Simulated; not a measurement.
A run. Input:

Input:
```yaml
crystal:
  lattice:
    - [0.0, 2.6814049192, 2.6814049192]
    - [2.6814049192, 0.0, 2.6814049192]
    - [2.6814049192, 2.6814049192, 0.0]
  atoms:
    - { symbol: Ir, position: [0.0, 0.0, 0.0] }
    - { symbol: Zr, position: [0.5, 0.5, 0.5] }
kpoints:
  mp_grid: { grid: [13, 13, 13] }
  band_path:
    path:
      - [[0.0, 0.0, 0.0], [0.5, 0.0, 0.5], [0.625, 0.25, 0.625]]  # Γ-X-U
      - [[0.375, 0.375, 0.75], [0.0, 0.0, 0.0], [0.5, 0.5, 0.5], [0.5, 0.25, 0.75], [0.5, 0.0, 0.5]]  # K-Γ-L-W-X
    npoints: 18
basis: { xc_grid: 2 }
hamiltonian:
  xc: pbesol
  pseudopotentials: { paw: { folder: ./paw }, kind: paw }
scf:
  n_extra_bands: 8
  convergence: { dr2_threshold: 0.0000000001 }
  occupations: { method: gaussian, width: 0.1 }
checkpoint: { write: metal.run }
output:
  forces: true
  stress: true
  eigenvalues: true
  cutoff_correction: 700 eV
  dos:
    e_range: [-15.0, 12.0]
    de: 0.05
    nscf_kmesh: { grid: [20, 20, 20] }
    projected: { site_lists: { cell: [Ir, Zr] } }
```

Output (shortened):

```
Pseudopotential: Ir, paw, valence charge 17
Pseudopotential: Zr, paw, valence charge 12
Functional definition: PBEsol
Crystal: 2 atoms, lattice volume = 38.558 Å³
Basis set: ecut = 420 eV, 749 PW (Γ), exchange–correlation on 54×54×54 points (8 copies of the dense FFT grid, shifted against one another)
Bands: 23, of which v1, the nominal top of the filled ones, is band 15 counted from 1 (14 counted from 0)
Symmetry: 48 space group operations
Space group: Fm-3m (ITA 225), of the structure as read, at distance tolerance 3.4e-5 Å
k-points: 84 of 2197
SCF iter   1: F=—  HF=-15930.286083 eV  |F-HF|=—  |Δ(HF+E_count)|=         —  Δρ=6.24e-2  dr2=1.82e0  ethr=3.10e-3  ⟨swp⟩=4.8  Hψ=8069  notcnv=0  defer=1
preconditioner: auto → Kerker (q_TF=auto, 2.602 Å⁻¹)
SCF iter   2: F=—  HF=-15930.039533 eV  |F-HF|=—  |Δ(HF+E_count)|=   2.47e-1  Δρ=3.06e-2  dr2=4.30e-1  ethr=3.10e-3  ⟨swp⟩=2.0  Hψ=3008  notcnv=0  defer=166
SCF iter   3: F=—  HF=-15929.976435 eV  |F-HF|=—  |Δ(HF+E_count)|=   6.31e-2  Δρ=3.29e-3  dr2=3.55e-3  ethr=1.48e-3  ⟨swp⟩=2.2  Hψ=2615  notcnv=0  defer=212
SCF iter   4: F=—  HF=-15929.976316 eV  |F-HF|=—  |Δ(HF+E_count)|=   1.19e-4  Δρ=6.49e-4  dr2=1.63e-4  ethr=1.22e-5  ⟨swp⟩=2.8  Hψ=3220  notcnv=0  defer=218
SCF iter   5: F=—  HF=-15929.976306 eV  |F-HF|=—  |Δ(HF+E_count)|=   9.75e-6  Δρ=1.88e-4  dr2=2.02e-5  ethr=5.63e-7  ⟨swp⟩=2.0  Hψ=2715  notcnv=0  defer=218
SCF iter   6: F=—  HF=-15929.976300 eV  |F-HF|=—  |Δ(HF+E_count)|=   6.34e-6  Δρ=3.60e-5  dr2=4.11e-7  ethr=6.96e-8  ⟨swp⟩=2.1  Hψ=2275  notcnv=0  defer=218
SCF iter   7: F=—  HF=-15929.976301 eV  |F-HF|=—  |Δ(HF+E_count)|=   1.46e-6  Δρ=6.40e-6  dr2=8.50e-9  ethr=1.42e-9  ⟨swp⟩=2.2  Hψ=2966  notcnv=0  defer=222
SCF iter   8: F=—  HF=-15929.976301 eV  |F-HF|=—  |Δ(HF+E_count)|=   1.51e-9  Δρ=9.35e-7  dr2=5.26e-10  ethr=2.93e-11  ⟨swp⟩=2.6  Hψ=2797  notcnv=0  defer=222
SCF iter   9: F=-15929.976301 eV  HF=-15929.976301 eV  |F-HF|=2.55e-11  |Δ(HF+E_count)|=  2.36e-11  Δρ=2.01e-7  dr2=2.48e-11  ethr=1.00e-12  ⟨swp⟩=8.7  Hψ=7856  notcnv=0
SCF 1 converged in 9 iterations: F = -15929.976301 eV  dr2 = 2.48e-11
NSCF: frozen V_eff on 110 k-points
NSCF: frozen V_eff on 256 k-points
SCF converged after 9 iterations
Free energy (F): -15929.976301 eV
Harris-Foulkes:  -15929.976301 eV  (|F-HF|=2.55e-11)
Internal energy: -15929.971295 eV  (E = F + TS)
E sigma→0 (E₀):  -15929.973798 eV
Entropy (-TS):   -0.005006 eV (-2.503 meV/atom)
Estimated correction to a cutoff of 700 eV: -0.001604 eV
Fermi energy:    17.154659 eV
--- Per-component energies (eV) ---
  E_band       = -271.294141
  E_kinetic    = 859.623624
  E_local      = -2167.609299  (includes V_loc(G=0)·N_el)
  E_nonlocal   = 271.330408
  E_hartree    = 792.391665
  E_xc         = -383.163608
  E_vxc        = -439.377955  (∫ρ·V_xc dr)
  E_paw        = -12040.779896  (= ΣΔE_a)
  E_vpaw       = -380.044720  (= ΣTr[D̂ρ^β])
  E_aug_tail   = 0.000334  (compensation charges beyond the density's cutoff)
  E_ewald      = -3262.195590
  E_core_change = 0.431069  (= ΣΔE_core)
  E_smearing   = -0.005006  (= −TS)
  E_closure    = 0.000000  (closes the sum)
  Σ components = -15929.976301   (vs F -15929.976301, Δ=0.00e0)
  [band-id]    e_kinetic+e_local+e_nonlocal+2·e_hartree+e_vxc+e_vpaw+e_augmentation_tail = -271.294279   (vs E_band -271.294141, Δ=-1.37e-4)
--- Forces (eV/Å), atoms counted from 1 ---
  atom   1  Ir     0.00000000     0.00000000     0.00000000
  atom   2  Zr     0.00000000     0.00000000     0.00000000
  max |Σ_I F_I| component: 0.0 eV/Å
--- Stress (GPa, compression-positive) ---
        0.000140       0.000000       0.000000
        0.000000       0.000140       0.000000
        0.000000       0.000000       0.000140
  P = ⅓ Tr σ = 0.0001 GPa (0.001 kbar)
--- Band table (eV; the first three rows and the last of 84) ---
  k-point 0: bands = ["-74.3439", "-31.6137", "-31.2074", "-31.2074", "-31.2074", "-9.6082", "-9.6082", "-9.6082", "9.9868", "12.9336", "12.9336", "13.3496", "13.3496", "13.3496", "21.2279", "21.2279", "21.2279", "23.7088", "23.7088", "24.7260", "27.5373", "27.5373", "27.5373"]
  k-point 1: bands = ["-74.3439", "-31.6279", "-31.2075", "-31.2075", "-31.1925", "-9.6227", "-9.6128", "-9.6128", "10.1230", "13.0141", "13.0141", "13.3527", "13.4237", "13.4237", "21.0155", "21.1249", "21.1249", "23.2268", "23.2268", "24.9766", "27.0516", "28.0508", "28.0508"]
  k-point 2: bands = ["-74.3438", "-31.6628", "-31.2078", "-31.2078", "-31.1556", "-9.6625", "-9.6253", "-9.6253", "10.5217", "13.2512", "13.2512", "13.3718", "13.6409", "13.6409", "20.4354", "20.7882", "20.7882", "22.2554", "22.2554", "25.6594", "25.9284", "29.1278", "29.1278"]
  k-point 83: bands = ["-74.3434", "-31.6753", "-31.2205", "-31.2202", "-31.1274", "-9.7450", "-9.7183", "-9.7183", "13.3192", "13.5108", "13.8066", "13.8977", "15.3141", "15.9956", "17.7440", "18.7934", "19.1415", "20.3789", "21.5160", "22.0312", "25.4780", …
```

Cost: very roughly 27 core-seconds on shared cores.

The start of the workflow was typed in or built on a structure type; neither database checked (COD, Materials Project) lists it. COD files the formula under space group No. 221, so this cell is another polymorph or a model. Whether it is the stable phase at ambient conditions was not checked. The PBEsol relaxation kept the symmetry of its start; of distortions, only those at the zone centre were tested. No spin polarisation was allowed. Scalar-relativistic: spin–orbit coupling is off unless named, which matters more the heavier the elements.

Potentials: the earlier of the program's two PAW sets. The files were generated under PBE; for other functionals the program regenerates the frozen cores, and for LDA and PBEsol the local potential too.

The program is a plane-wave DFT code.
